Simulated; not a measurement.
Input:

BN:
Space group P6₃/mmc (No. 194); a = 2.5061 Å, b = 2.5061 Å, c = 13.7657 Å, α = 90.00°, β = 90.00°, γ = 120.00°

```
atom  site  symmetry       x       y       z
----  ----  --------  ------  ------  ------
B       4f       3m.  0.3333  0.6667  0.1203
N       4f       3m.  0.6667  0.3333  0.1204
```

This is the PBE+D3(BJ)-relaxed structure.

Q: All from the unnamed program at the PBE+D3(BJ) level (PAW), unless another level is named. What is the electronic dielectric constant ε∞ (DFPT)?

A: 4.65 (xx = yy), 2.49 (zz).

Q: Give the Bader charges.

A: B +2.22, N -2.22 e.

Space group P6_3/mmc. The cell is a constructed one: a structure type filled with these elements. Its sites differ from those of the usual phase in this space group: another stacking or structure type. The cell was relaxed with PBE+D3(BJ) under the symmetry of its start; phonons on a q-mesh show weakly imaginary modes. The volume moved by 57 % from the start of the relaxation.

Potentials: the later of the program's two PAW sets.
